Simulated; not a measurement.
```
CELL_PARAMETERS angstrom
      3.77774     2.18108     7.17785
     -3.77774     2.18108     7.17785
      0.00000    -4.36215     7.17785
ATOMIC_POSITIONS crystal
  Cs 0.88805 0.88805 0.88805
  Cs 0.11195 0.11195 0.11195
  Zr 0.50000 0.50000 0.50000
  Ag 0.00000 0.50000 0.50000
  Ag 0.50000 0.00000 0.50000
  Ag 0.50000 0.50000 0.00000
  F  0.42344 0.42344 0.80829
  F  0.57656 0.57656 0.19171
  F  0.80829 0.42344 0.42344
  F  0.19171 0.57656 0.57656
  F  0.42344 0.80829 0.42344
  F  0.57656 0.19171 0.57656
  F  0.57170 0.17422 0.17422
  F  0.42830 0.82578 0.82578
  F  0.17422 0.57170 0.17422
  F  0.82578 0.42830 0.82578
  F  0.17422 0.17422 0.57170
  F  0.82578 0.82578 0.42830
```

Compute the reciprocal basis b1, b2, b3 (a_i·b_j = 2π δ_ij).

rows in 1/Å:
```
 0.8316   0.4801   0.2918
-0.8316   0.4801   0.2918
 0.0000  -0.9603   0.2918
```

Zone volume 0.6990 Å⁻³.

How many irreducible k-points remain of a Γ-centred 6×6×6 mesh, with time reversal?

32 of 216.

Cell and atoms are relaxed ones (r2SCAN, not spin-polarised, no dispersion term). This is a model phase: the elements were set into a structure type, and it need not exist. Worked out with spglib and pymatgen to 0.01 Å.
